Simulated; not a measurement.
MgTe (zinc blende, F-43m), plane-wave PAW r²SCAN, all energies at zero smearing, with the estimated change up to a 700 eV cutoff added, with one set of potentials and settings (totals compare only within such a set). Cell of 2 atoms (1 Te, 1 Mg): -8923.352 eV.

```
element                reference phase  E (eV/atom)
-------  -----------------------------  -----------
Te         P3_121, 3 atoms in the cell   -6994.8235
Mg       P6_3/mmc, 2 atoms in the cell   -1926.4086
```

Formation energy per atom, worked out: (-8923.352 − 1×(-6994.8235) − 1×(-1926.4086))/2 = -1.060 eV/atom (-102 kJ per mol of atoms), at 0 K, without zero-point energy or fitted corrections.

The cell was relaxed with r²SCAN under the symmetry of its start. The references are the lowest solids computed at this level, not always the standard phases. Scalar-relativistic: spin–orbit coupling is off unless named, which matters more the heavier the elements.

Potentials: the later of the program's two PAW sets.
